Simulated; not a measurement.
A run. Input:

Input:
```yaml
crystal:
  lattice:
    - [3.9379999826, 0.0, 0.0]
    - [-1.9689999913, 3.4104080251, 0.0]
    - [0.0, 0.0, 6.136]
  atoms:
    - { symbol: La, position: [0.3333333333, 0.6666666667, 0.2467] }
    - { symbol: La, position: [0.6666666667, 0.3333333333, 0.7533] }
    - { symbol: O, position: [0.0, 0.0, 0.0] }
    - { symbol: O, position: [0.3333333333, 0.6666666667, 0.647] }
    - { symbol: O, position: [0.6666666667, 0.3333333333, 0.353] }
kpoints:
  mp_grid: { grid: [7, 7, 4] }
basis: { xc_grid: 2 }
hamiltonian:
  xc: pbe
  pseudopotentials: { kind: paw }
scf:
  occupations: { method: gaussian, width: 0.05 }
relax:
  f_tol: 0.02
  max_steps: 150
  cell: {}
output: { eigenvalues: true }
```

Output (shortened):

```
Pseudopotential: La, paw, valence charge 11
Pseudopotential: O, paw, valence charge 6
Functional definition: PBE
Crystal: 5 atoms, lattice volume = 82.408 Å³
Basis set: ecut = 420 eV, 1641 PW (Γ), exchange–correlation on 54×54×90 points (8 copies of the dense FFT grid, shifted against one another)
Bands: 25, of which v1, the nominal top of the filled ones, is band 20 counted from 1 (19 counted from 0)
Symmetry: 12 space group operations
Space group: P-3m1 (ITA 164), of the structure as read, at distance tolerance 4.4e-5 Å
k-points: 28 of 196
SCF 1 converged in 7 iterations: F = -14212.065315 eV  dr2 = 2.84e-8
relax step   1: F+E_penalty+E_count = -14212.06531482 eV  Δ(F+E_penalty+E_count) = +0.000e0 eV  max|allowed force component| = 5.872e-2 eV/Å  Δτ_max = 0.0000 Å  P = +1.026 GPa  Ω = 82.408 Å³  (7 SCF iters, dr2 threshold 1.00e-7 eV, accepted)
Crystal: 5 atoms, lattice volume = 84.394 Å³
Basis set: ecut = 420 eV, 1677 PW (Γ), exchange–correlation on 54×54×90 points (8 copies of the dense FFT grid, shifted against one another)
SCF 2 converged in 7 iterations: F = -14212.055674 eV  dr2 = 7.65e-8
relax step   2: F+E_penalty+E_count = -14212.05567447 eV  Δ(F+E_penalty+E_count) = +9.640e-3 eV  max|allowed force component| = 7.770e-2 eV/Å  Δτ_max = 0.0253 Å  P = -1.559 GPa  Ω = 84.394 Å³  energy of the carried Pulay correction = -5.310e-3 eV  (7 SCF …
Crystal: 5 atoms, lattice volume = 83.144 Å³
Basis set: ecut = 420 eV, 1665 PW (Γ), exchange–correlation on 54×54×90 points (8 copies of the dense FFT grid, shifted against one another)
SCF 3 converged in 9 iterations: F = -14212.066422 eV  dr2 = 2.31e-11
relax step   3: F+E_penalty+E_count = -14212.06642224 eV  Δ(F+E_penalty+E_count) = -1.107e-3 eV  max|allowed force component| = 1.542e-2 eV/Å  Δτ_max = 0.0116 Å  P = -0.006 GPa  Ω = 83.144 Å³  energy of the carried Pulay correction = -1.983e-3 eV  (9 SCF iters, accepted)
Crystal: 5 atoms, lattice volume = 83.144 Å³
SCF 4 converged in 6 iterations: F = -14212.068581 eV  dr2 = 2.67e-11
relax step   4: F+E_penalty+E_count = -14212.06858132 eV  Δ(F+E_penalty+E_count) = -2.159e-3 eV  max|allowed force component| = 1.551e-2 eV/Å  Δτ_max = 0.0000 Å  P = +0.040 GPa  Ω = 83.144 Å³  stress off target by 1.18e-1 GPa  SCF on the basis re-selected at …
Crystal: 5 atoms, lattice volume = 83.214 Å³
SCF 5 converged in 6 iterations: F = -14212.068429 eV  dr2 = 3.24e-9
relax step   5: F+E_penalty+E_count = -14212.06842906 eV  Δ(F+E_penalty+E_count) = +1.523e-4 eV  max|allowed force component| = 1.585e-2 eV/Å  Δτ_max = 0.0017 Å  P = -0.008 GPa  Ω = 83.214 Å³  energy of the carried Pulay correction = -1.879e-4 eV  (6 SCF …
Crystal: 5 atoms, lattice volume = 83.214 Å³
SCF 6 converged in 6 iterations: F = -14212.068456 eV  dr2 = 7.97e-10
relax step   6: F+E_penalty+E_count = -14212.06845557 eV  Δ(F+E_penalty+E_count) = -2.651e-5 eV  max|allowed force component| = 2.808e-3 eV/Å  Δτ_max = 0.0010 Å  P = -0.018 GPa  Ω = 83.214 Å³  energy of the carried Pulay correction = -1.879e-4 eV  (6 SCF …
Crystal: 5 atoms, lattice volume = 83.214 Å³
SCF 7 converged in 5 iterations: F = -14212.068565 eV  dr2 = 2.19e-11
relax step   7: F+E_penalty+E_count = -14212.06856454 eV  Δ(F+E_penalty+E_count) = -1.090e-4 eV  max|allowed force component| = 2.815e-3 eV/Å  Δτ_max = 0.0000 Å  P = -0.016 GPa  Ω = 83.214 Å³  stress off target by 2.25e-2 GPa  SCF on the basis re-selected at …
SCF converged after 5 iterations
Stability not checked: this state was not tested for a lower state beside it, because too few of the mixer's solves of this state at the end of the SCF gave a …
Free energy (F): -14212.068565 eV
Harris-Foulkes:  -14212.068565 eV  (|F-HF|=4.73e-11)
Internal energy: -14212.068565 eV  (E = F + TS)
E sigma→0 (E₀):  -14212.068565 eV
Fermi energy:    11.391599 eV
--- Per-component energies (eV) ---
  E_band       = -16.019953
  E_kinetic    = 911.210430
  E_local      = -1555.266340  (includes V_loc(G=0)·N_el)
  E_nonlocal   = 336.466080
  E_hartree    = 554.177088
  E_xc         = -503.101984
  E_vxc        = -581.487458  (∫ρ·V_xc dr)
  E_paw        = -11307.783759  (= ΣΔE_a)
  E_vpaw       = -235.304122  (= ΣTr[D̂ρ^β])
  E_aug_tail   = 0.007209  (compensation charges beyond the density's cutoff)
  E_ewald      = -2647.777288
  E_smearing   =  0.000000  (= −TS)
  E_closure    = 0.000000  (closes the sum)
  Σ components = -14212.068565   (vs F -14212.068565, Δ=0.00e0)
--- Forces (eV/Å), atoms counted from 1 ---
  atom   1  La     0.00000000     0.00000000     0.00041564
  atom   2  La     0.00000000     0.00000000    -0.00041564
  atom   3  O      0.00000000     0.00000000     0.00000000
  atom   4  O      0.00000000     0.00000000    -0.00281526
  atom   5  O      0.00000000     0.00000000     0.00281526
  max |Σ_I F_I| component: 3.64e-17 eV/Å
--- Stress (GPa, compression-positive) ---
       -0.022528       0.000000       0.000000
        0.000000      -0.022528       0.000000
        0.000000       0.000000      -0.003556
  P = ⅓ Tr σ = -0.0162 GPa (-0.162 kbar)
--- Band table (eV; the first three rows and the last of 28) ---
  k-point 0: bands = ["-20.3834", "-20.1639", "-7.4050", "-6.1885", "-5.7239", "-3.8414", "-3.8414", "-3.6282", "-3.6282", "-3.5460", "-2.7847", "7.1580", "7.1580", "7.2993", "7.2993", "7.3955", "7.8528", "9.1215", "9.1215", "9.3747", "13.6955", "14.0544", …
  k-point 1: bands = ["-20.3530", "-20.1963", "-7.3238", "-6.1859", "-5.8788", "-3.8147", "-3.8147", "-3.6556", "-3.6556", "-3.4284", "-2.8068", "6.9410", "6.9410", "7.0887", "7.5058", "7.5058", "8.1963", "9.0869", "9.1617", "9.1617", "13.8356", "14.1046", …
  k-point 2: bands = ["-20.2910", "-20.2601", "-7.2254", "-6.2073", "-6.0177", "-3.7715", "-3.7715", "-3.6997", "-3.6997", "-3.3123", "-2.8367", "6.8299", "6.8299", "6.9234", "7.6023", "7.6023", "8.4919", "8.7161", "9.2072", "9.2072", "14.0647", "14.1496", …
  k-point 27: bands = ["-20.1396", "-20.1327", "-7.8124", "-7.7243", "-6.1181", "-4.3756", "-3.9303", "-3.8722", "-3.4625", "-2.3796", "-2.3358", "7.0791", "7.3417", "7.7566", "8.0230", "8.2288", "8.8945", "9.0487", "9.1228", "9.4191", "13.7453", "14.1422", …
--- Relaxed structure (5 steps of the walk, 4 accepted, 2 SCFs on fresh bases) ---
  F+E_penalty+E_count = -14212.06856454 eV   max|allowed force component| = 2.815e-3 eV/Å   (the final SCF, on the basis selected at the relaxed cell)
  cell:  # Å, volume = 83.2142 Å³
    - [3.9407693633779806, 0.0, 4.5799360149242876e-18]
    - [-1.9703846816889903, 3.4128063791407612, -1.144984003731079e-18]
    - [7.13623349707341e-18, 2.060053165267668e-18, 6.187350813658465]
  atoms:
    - { symbol: La, position: [0.3333333333333334, 0.6666666666666669, 0.2473625539493499] }
    - { symbol: La, position: [0.6666666666666667, 0.3333333333333334, 0.7526374460506501] }
    - { symbol: O, position: [0.0, 0.0, 0.0] }
    - { symbol: O, position: [0.3333333333333334, 0.6666666666666669, 0.645371751975121] }
    - { symbol: O, position: [0.6666666666666667, 0.3333333333333334, 0.35462824802487913] }
```

Cost: very roughly 27 core-seconds on shared cores.

The cell was relaxed with PBE under the symmetry of its start. Spin–orbit coupling is left out wherever it is not named.

Potentials: the later of the program's two PAW sets.

The program is a plane-wave DFT code.
